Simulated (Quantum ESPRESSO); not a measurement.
```
AlK2LiH6
1.0
    0.00000     3.86095     3.91915
    3.86095     0.00000     3.91915
    3.86095     3.86095     0.00000
K Li Al H
2 1 1 6
Cartesian
  5.79142   5.79142   5.87873
  1.93047   1.93047   1.95958
  3.86095   3.86095   3.91915
  0.00000   0.00000   0.00000
  1.78163   3.86095   3.91915
  5.94026   3.86095   3.91915
  3.86095   1.78163   3.91915
  3.86095   5.94026   3.91915
  3.86095   3.86095   1.78510
  3.86095   3.86095   6.05321
```
The cell was made here from a computed Materials Project entry: strained by +1 % along the cube axis and by -0.5 % across it, atoms relaxed (PBE without dispersion, pw.x of a modified build of Quantum ESPRESSO, symmetry kept). The parent is K2LiAlH6 in Fm-3m; whether this form has been observed was not checked. Stability against distortions was not tested.

A lattice sum over point charges, one formal value an element (K +1, Li +1, Al +3, H -1), with no Sternheimer factor, costs far less than a self-consistent run. Taken along the main axis of each site's self-consistent tensor, it gives:

```
site                   V along that axis, point charges (a.u.)
---------------------  ---------------------------------------
H1 (atoms 5, 6, 7, 8)                                    0.136
H2 (atoms 9, 10)                                         0.132
```

### Question
How do the values of a PBE PAW density (pw.x of Quantum ESPRESSO, JTH datasets) with the all-electron reconstruction of Petrilli and co-workers compare?

### Answer
```
site  Vzz, PAW (a.u.)  PAW over point charges
----  ---------------  ----------------------
H1              0.059                     0.4
H2              0.056                     0.4
```
  Cores are frozen. Against all-electron runs on small test molecules, this scheme's |Vzz| missed by −3 to +1 % on H.
